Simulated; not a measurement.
Computed with an electronic-structure code (plane waves, PAW, 600 eV cutoff): PBE, scalar-relativistic, no spin polarisation, 6×6×4 k-mesh, Gaussian smearing of 0.05 eV; PAW files: the program's generated set soft_2.

The calculation on XSe, where X is one element, gave:

```json
{"Space group": "Cmcm (No. 63)", "Conventional cell": "a = 4.418 Å, b = 12.985 Å, c = 5.228 Å, α = 90.00°, β = 90.00°, γ = 90.00°", "Volume": "37.49 Å³/atom", "Band gap": "2.09 eV", "Smallest direct gap": "2.13 eV", "Bader charges": "X 1.39; Se -1.39 e", "Formation energy from the elements (0 K, uncorrected)": "-1.81 eV/atom"}
```

Sites: X on 4c, Se on 4c.

Which element is X?
A. Th
B. Ra
C. Fr
D. Ac

B. X is Ra, so the compound is RaSe.

This is a trial structure: the heavier alkaline earths' oxides and chalcogenides take the rock-salt structure.

Semilocal functionals underestimate band gaps, commonly by a third or more. Spin–orbit coupling, which matters for such heavy elements, is left out.

Wall time of the runs with 4 atoms in the input, where recorded: PBE fixed-volume relaxation (7 runs), 41 to 80 s each; PBE single point, 62 s. They ran on 2 threads (processor not recorded). This isn't a like-for-like benchmark. The program was a development build.
